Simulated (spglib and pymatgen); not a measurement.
# MnPd in Pm-3m

Space group Pm-3m (No. 221); a = 3.110 Å, b = 3.110 Å, c = 3.110 Å, α = 90.00°, β = 90.00°, γ = 90.00°

```
atom  site  symmetry       x       y       z
----  ----  --------  ------  ------  ------
Mn      1a      m-3m  0.0000  0.0000  0.0000
Pd      1b      m-3m  0.5000  0.5000  0.5000
```

Q: Describe the stacking of atomic layers parallel to (110) and the surface mesh of an ideal cut.

A: Surface mesh 3.110 Å × 4.398 Å, angle 90.0°, area 13.68 Å². The stacking repeats (up to a lateral shift) every 2.199 Å. Layers (atoms within 0.1 Å grouped), per mesh:

```tsv
layer	height (Å)	atoms	gap to next (Å)
1	0.00	Mn Pd	2.20
```

The structure is the DFT-relaxed one (GGA, GGA+U or r2SCAN) of Materials Project entry mp-1902. Analysis: spglib and pymatgen, 0.01 Å.
